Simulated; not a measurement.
ZrSiO4:
```xyz
12
Lattice="-3.3080 3.3080 2.9885 3.3080 -3.3080 2.9885 3.3080 3.3080 -2.9885" Properties=species:S:1:pos:R:3 pbc="T T T"
Zr     0.0000     0.0000     0.0000
Zr     0.0000     3.3080     1.4943
Si     0.0000     0.0000     2.9885
Si     3.3080     0.0000     1.4943
O      3.3080     2.0882    -1.0820
O      4.5277     0.0000     0.4123
O      0.0000     1.2198     1.9066
O      2.0882     0.0000     0.4123
O      3.3080     1.2198     2.5762
O      1.2198     0.0000     4.0705
O      3.3080    -1.2198     2.5762
O      2.0882     3.3080     1.0820
```

Relaxed with PBEsol.

Problem. Give the optical modes at the zone centre with their infrared activity from DFPT, PBEsol (plane waves, PAW).

Solution. Transverse frequencies, without the LO–TO term; a row sums one degenerate level.

```
ω (cm⁻¹)  degeneracy  IR ((D/Å)²/amu)     activity  symmetry
--------  ----------  ---------------  -----------  --------
129                1             0.00  IR-inactive       B1u
192                2             0.00  IR-inactive        Eg
212                1             0.00  IR-inactive       B1g
217                2             0.00  IR-inactive        Eg
238                1             0.00  IR-inactive       A2g
249                1             0.00  IR-inactive       B2g
269                2            56.89           IR        Eu
327                1            42.96           IR       A2u
345                2             0.00  IR-inactive        Eg
364                2            15.93           IR        Eu
380                1             0.00  IR-inactive       B1g
384                1             0.00  IR-inactive       A1u
410                2             2.47           IR        Eu
420                1             0.00  IR-inactive       A1g
520                2             0.00  IR-inactive        Eg
548                1             0.00  IR-inactive       B2u
580                1             9.30           IR       A2u
610                1             0.00  IR-inactive       B1g
849                2           121.98           IR        Eu
904                2             0.00  IR-inactive        Eg
918                1             0.00  IR-inactive       B2u
946                1             0.00  IR-inactive       A1g
959                1            50.61           IR       A2u
994                1             0.00  IR-inactive       B1g
```

Problem. How high does the top mode go among those that the LO–TO term moves?

Solution. 1005 cm⁻¹ for q along x, 1005 cm⁻¹ for q along y, 1075 cm⁻¹ for q along z.

Space group I4_1/amd. The PBEsol relaxation kept the symmetry of its start. No spin polarisation was allowed.

Potentials: the later of the program's two PAW sets.
